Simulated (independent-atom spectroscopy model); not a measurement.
Calculated: angle-resolved photoelectron peak ratio of a uniform film on a substrate, with effective attenuation lengths from TPP-2M inelastic mean free paths (nominal band gaps) corrected for elastic scattering by the single-scattering albedo, Dirac-Hartree-Slater cross sections, magic-angle geometry in the dipole approximation. Angles are from the surface normal. Film La (5.57 g/cm³) on GaAs (5.32 g/cm³), photon energy 5414.7 eV, peaks La 3p3/2 (film) and As 2p3/2 (substrate).

Attenuation lengths: 6.02 nm for the film peak in the film, 5.78 nm for the substrate peak in the film and 6.23 nm in the substrate.

Question: The model is R = R∞·[1 − exp(−d/(L_f cos θ))]/exp(−d/(L_s cos θ)), with L_f and L_s the lengths of the film and substrate peaks in the film, and R∞ = 1.440 the ratio of the two bulk signals. How thick is the film?

```
emission angle (°)  film/substrate ratio
                 0                  6.59
                10                  6.81
                20                  7.54
                30                  9.07
                40                  12.2
                45                  15.1
                50                  19.7
                55                  27.8
```

Answer: d = 10 nm. At normal emission 1 − exp(−d/L_f) = 0.810 and exp(−d/L_s) = 0.177, which gives R ≈ 6.59.
